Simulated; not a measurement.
SrMoO4 (space group I4_1/a)

```xyz
12
Lattice="-2.7056 2.7056 5.9918 2.7056 -2.7056 5.9918 2.7056 2.7056 -5.9918" Properties=species:S:1:pos:R:3 pbc="T T T"
Sr     0.0000     0.0000     0.0000
Sr     0.0000     2.7056     2.9959
Mo     0.0000     0.0000     5.9918
Mo     2.7056     0.0000     2.9959
O      3.9842     0.7463     2.0187
O      1.4271     1.9593     0.9772
O      1.4271    -0.7463     2.0187
O      1.2786     0.7463     6.9689
O      1.9593     1.2786     3.9731
O      3.4520     1.4271    -0.9772
O      3.4520    -1.2786     3.9731
O     -0.7463     1.2786     5.0146
```

The slice is a (001) plane (indices of the conventional cell) through the point (0.568, 0.694, 0.598) (fractional), spanned by u = [101] and v = [011] in vectors of this cell: u (5.41 Å) and v (5.41 Å, at 90° to u). It covers one period; positions are fractions (u, v).

These are r2SCAN (plane waves to 500 eV, PAW, scalar-relativistic) values and carry that method's errors. k mesh 7×7×7. Inside the PAW spheres the values are not all-electron values, and peaks at nuclei hang on which shells count as valence. SrMoO4 is run without spin polarisation. SrMoO4 was relaxed with its symmetry unable to fall. The relaxation of SrMoO4 began in C2/c and ended in this group.

Q: Sketch the electron localisation function (ELF) on this plane as a map.

A: 
```tsv
v \ u	0.00	0.10	0.20	0.30	0.40	0.50	0.60	0.70	0.80	0.90
0.90	0.83	0.82	0.23	0.01	0.06	0.19	0.10	0.03	0.30	0.80
0.80	0.45	0.11	0.05	0.08	0.07	0.50	0.44	0.07	0.04	0.30
0.70	0.03	0.05	0.58	0.61	0.07	0.27	0.41	0.11	0.02	0.03
0.60	0.28	0.05	0.55	0.72	0.13	0.03	0.05	0.02	0.05	0.28
0.50	0.55	0.12	0.10	0.20	0.04	0.15	0.16	0.04	0.05	0.37
0.40	0.31	0.15	0.02	0.04	0.64	0.84	0.80	0.41	0.03	0.12
0.30	0.03	0.02	0.01	0.33	0.84	x	0.73	0.57	0.05	0.03
0.20	0.49	0.35	0.03	0.17	0.80	0.77	0.78	0.26	0.15	0.16
0.10	0.80	0.81	0.32	0.02	0.42	0.66	0.42	0.14	0.18	0.68
0.00	x	0.84	0.58	0.02	0.02	0.04	0.04	0.05	0.28	0.79
```

Values: electron localisation function (ELF). Points within 0.4 Å of a nucleus are blanked (x), as the pseudised field means little there.
